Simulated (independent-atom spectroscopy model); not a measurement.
Calculated: specular X-ray reflectivity by Parratt recursion with Névot-Croce roughness and Henke factors; no beam divergence or background; θ is the grazing angle of incidence, not 2θ. Photon energy 6930.3 eV (λ = 1.7890 Å).

Question: A film of LiF lies on MgO (density 3.58 g/cm³, roughness 0.92 nm). What thickness, density and surface roughness give this curve?

```
θ (°)  log₁₀ R
  0.1     0.00
 0.15     0.00
  0.2    -0.01
 0.25    -0.02
  0.3    -0.10
 0.35    -0.89
  0.4    -3.34
 0.45    -1.84
  0.5    -1.89
 0.55    -2.65
  0.6    -3.48
 0.65    -2.64
  0.7    -2.75
 0.75    -3.51
  0.8    -4.07
 0.85    -3.32
  0.9    -3.40
 0.95    -4.08
    1    -4.81
 1.05    -3.96
  1.1    -3.97
 1.15    -4.54
  1.2    -5.64
 1.25    -4.59
  1.3    -4.52
 1.35    -4.99
  1.4    -6.43
 1.45    -5.25
  1.5    -5.09
 1.55    -5.45
  1.6    -6.78
 1.65    -5.96
  1.7    -5.68
 1.75    -5.94
  1.8    -6.99
 1.85    -6.73
  1.9    -6.30
 1.95    -6.48
    2    -7.29
 2.05    -7.61
  2.1    -6.98
 2.15    -7.06
  2.2    -7.69
 2.25    -8.62
  2.3    -7.71
 2.35    -7.69
  2.4    -8.18
```

Answer: The curve was made with thickness 24.2 nm, density 2.28 g/cm³ and roughness 0.92 nm. In a fit the fringe spacing fixes the thickness, the fringe contrast the density (the film is lighter than the substrate, whose critical angle can dominate), and the decay at high angle the roughness. Three successive clear minima on this grid, from 1.8° to 2.25°, give λ/(2Δsin θ) ≈ 23 nm without a refraction correction.
